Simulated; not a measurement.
The cell whose phonons are given is a generated cell of TiC: the first start was made by placing the elements on the sites of a structure type, and the end was not matched to a known phase here, so it may be hypothetical. Known forms of TiC include space group No. 225.

Phonons of a relaxed structure of TiC by density-functional perturbation theory (low response-accuracy setting, no LO–TO term) at Γ and zone-boundary points with q components 0 or ½ of the primitive reciprocal vectors. The numbers are results of r2SCAN (plane waves to 500 eV, PAW, scalar-relativistic), not measurements. Γ-centred k-mesh 18×18×18, Fermi–Dirac smearing 0.05 eV. The values are rounded to 5 cm⁻¹; in metals and narrow-gap cells they move by 10 % and more with mesh and smearing.

```xyz
2
Lattice="2.7042 0.0000 0.0000 0.0000 2.7042 0.0000 0.0000 0.0000 2.7042" Properties=species:S:1:pos:R:3 pbc="T T T"
Ti     0.0000     0.0000     0.0000
C      1.3521     1.3521     1.3521
```

Space group Pm-3m (No. 221), CsCl type.

```tsv
q	wavenumbers (cm⁻¹; i marks imaginary)
Γ	0 (×3), 190 (×3)
X (½, 0, 0)	340i (×2), 240i (×2), 145, 395
M (½, ½, 0)	395i, 320i, 320 (×2), 400 (×2)
R (½, ½, ½)	160 (×3), 290 (×3)
```

It is dynamically unstable: imaginary modes at X (½, 0, 0) (340i cm⁻¹), M (½, ½, 0) (395i cm⁻¹).

Following the mode at M (½, ½, 0): The pattern moves Ti by 0.00, C by 1.00 (largest amplitude of each element, relative to the largest of all) and lowers the symmetry to P4/nmm (No. 129) in a cell of 4 atoms. On relaxation it does not go back: it reaches P4/nmm (No. 129), 0.35 eV/atom below the parent; volume +9.0 %.

The cell reached from the M mode, a generated structure and not the known rock-salt form of TiC, has the tetragonal space group P4/nmm, origin choice 1 (No. 129), Pearson symbol tP4. Lattice parameters: a = 4.0076 Å, b = 4.0076 Å, c = 2.6853 Å, α = 90.00°, β = 90.00°, γ = 90.00°. Ti on 2a is coordinated by 4 C at 2.130 Å and 4 C at 2.804 Å and 2 Ti at 2.685 Å and 4 Ti at 2.834 Å. C on 2c sees 4 Ti at 2.130 Å and 4 Ti at 2.804 Å. (Neighbours: up to the widest gap in distance over summed covalent radii, below 1.35, at either atom; cation-cation and far metal-metal contacts left out.)

Following the mode at X (½, 0, 0) (one member of a degenerate set): The pattern moves Ti by 1.00, C by 0.00 (largest amplitude of each element, relative to the largest of all) and lowers the symmetry to Pmma (No. 51) in a cell of 4 atoms. On relaxation it does not go back: it reaches Pmma (No. 51), 0.43 eV/atom below the parent; volume +9.3 %.

```cif
data_C2Ti2
_chemical_formula_sum 'Ti2 C2'
_space_group_name_H-M_alt 'Pmma'
_space_group_IT_number 51
_space_group_name_Hall '-P 2a 2a'
_cell_length_a 5.39608
_cell_length_b 2.88739
_cell_length_c 2.77545
_cell_angle_alpha 90.000
_cell_angle_beta 90.000
_cell_angle_gamma 90.000
loop_
_atom_site_label
_atom_site_type_symbol
_atom_site_symmetry_multiplicity
_atom_site_Wyckoff_symbol
_atom_site_fract_x
_atom_site_fract_y
_atom_site_fract_z
_atom_site_occupancy
Ti1 Ti 2 e 0.25000 0.00000 0.23888 1
C1 C 2 d 0.50000 0.50000 0.50000 1
```

No spin polarisation in the result. A magnetic state may lie lower.
